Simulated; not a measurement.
# P2S3: S-33 NMR of the central transition

Cell: a Materials Project structure (computed, not necessarily an observed phase), atoms as given.

```cif
data_P2S3
_symmetry_space_group_name_H-M 'P2_1/m'
_symmetry_Int_Tables_number 11
_cell_length_a 6.7749
_cell_length_b 10.8010
_cell_length_c 7.0560
_cell_angle_alpha 90.000
_cell_angle_beta 90.892
_cell_angle_gamma 90.000
loop_
_atom_site_label
_atom_site_type_symbol
_atom_site_symmetry_multiplicity
_atom_site_Wyckoff_symbol
_atom_site_fract_x
_atom_site_fract_y
_atom_site_fract_z
P1 P 4 f 0.7539 0.1137 0.7307
P5 P 2 e 0.7917 0.2500 0.4899
P7 P 2 e 0.3307 0.2500 0.6112
S9 S 4 f 0.8916 0.5413 0.7471
S13 S 4 f 0.4445 0.0929 0.7528
S17 S 2 e 0.8509 0.2500 0.9289
S19 S 2 e 0.5172 0.2500 0.3655
```

One atom of each set is listed.

The numbers come from a DFT calculation (PBE, plane waves and PAW (field gradients read without the response of the frozen cores, which leaves them typically 4 to 6 % off), scalar-relativistic, 420 eV cutoff, Γ-centred 4×3×4 k-points, Fermi–Dirac smearing 0.02 eV).

S-33 has I = 3/2 and Q = -69.40 mb (Pyykkö 2018); at 35.2 T its Larmor frequency is ν₀ = 115.2 MHz. Only the quadrupole interaction is simulated: positions count from each site's isotropic chemical shift, and shift anisotropy, dipolar and J coupling are left out.

Problem. What does the S-33 spectrum (static powder) show for each site?

Solution. 

```tsv
site	first shell	C_Q (MHz)	η	P_Q (MHz)	δ_QIS (ppm)	breadth (kHz)
S9	1 P at 1.92 Å	-30.0	0.06	30.0	-1702	1074
S13	2 P at 2.11–2.12 Å, angle 104°	33.0	0.60	34.9	-2291	1891
S17	2 P at 2.13 Å, angle 88°	30.4	0.64	32.4	-1973	1643
S19	2 P at 2.04–2.16 Å, angle 101°	31.4	0.80	34.5	-2244	1918
```

δ_QIS = −(ν_Q²/30ν₀²)[I(I+1) − 3/4](1 + η²/3) × 10⁶ ppm with ν_Q = 3|C_Q|/[2I(2I−1)]; it falls as 1/B₀² in ppm, and the breadth as 1/B₀ in kHz.

At S13 and S17 V_zz stands upright on the plane of its two bonds (within 4°) in each case. At S9 V_zz points along its bond to P (within 2°).

The largest force is 0.6 eV/Å, so the atoms aren't at the calculated equilibrium and relaxing them would move these values.

Time and hardware: the run behind this (20 atoms in its input) took 45 s of wall time on one thread of Intel Xeon 6975P-C (Granite Rapids). The command was `dft run input.yaml --threads 1 --pin off --max-ram 2560MiB --backend cpu --events-out ev --progress --plain --runs-dir out`. The host was shared, so the time is rough. The program was a development build.
